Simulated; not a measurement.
V2CdO6:
```xyz
9
Lattice="5.1803 1.7928 0.0000 -5.1803 1.7928 0.0000 -1.3243 0.0000 6.9975" Properties=species:S:1:pos:R:3 pbc="T T T"
V     -2.8313     1.7928     1.2427
V      1.5069     1.7928     5.7548
Cd    -0.6622     0.0000     3.4988
O     -4.3287     1.7928     1.8239
O      3.0044     1.7928     5.1736
O     -3.9048     1.7928     6.2720
O      2.5805     1.7928     0.7256
O     -1.7451     1.7928     2.5096
O      0.4208     1.7928     4.4879
```

Relaxed with HSE06. Special points in fractions of this cell's reciprocal vectors: Γ (0.000, 0.000, 0.000); C (0.281, 0.281, 0.000); C2 (-0.281, 0.719, 0.000); Y2 (-0.500, 0.500, 0.000); M2 (-0.500, 0.500, 0.500); D (-0.273, 0.727, 0.500); D2 (0.273, 0.273, 0.500); A (0.000, 0.000, 0.500); L2 (0.000, 0.500, 0.500); V2 (0.000, 0.500, 0.000).

**Question.** List the band energies nearest the valence-band maximum at these points for DFT-HSE06 with PAW potentials.

**Answer.** In eV from the valence-band maximum; about four levels below and three above (degenerate sets whole), none deeper than 8.9 eV; points with the same levels are listed once.

```tsv
k	below	above
Γ	-0.94 -0.85 -0.69 0.00	4.52 5.17 5.67
C	-0.78 -0.69 -0.20 -0.12	4.33 4.48 5.43
Y2	-1.01 -0.85 -0.42 -0.15	4.95 4.99 5.56
M2	-0.83 -0.79 -0.33 -0.32	4.75 5.15 5.40
D	-0.64 -0.55 -0.53 -0.18	4.42 4.60 5.39
A	-1.06 -0.87 -0.52 0.00	4.74 4.97 5.52
L2	-0.70 -0.62 -0.43 -0.12	4.48 4.55 5.45
V2	-0.81 -0.63 -0.35 0.00	4.29 4.52 5.54
```

Space group C2/m. The first step of the workflow began from a Materials Project structure, measured or hypothetical; the Crystallography Open Database files this formula in space group No. 12, but the cells were not matched. Its standing as an ambient phase is unchecked. The cell was relaxed with HSE06 under the symmetry of its start; its stability against distortions is not shown here. The run is not spin-polarised. The hybrid was solved on a coarse mesh, the path and, where they were found, the r²SCAN edge points; its band edges are the extreme levels among these. Spin–orbit coupling is left out wherever it is not named.

Potentials: the later of the program's two PAW sets.
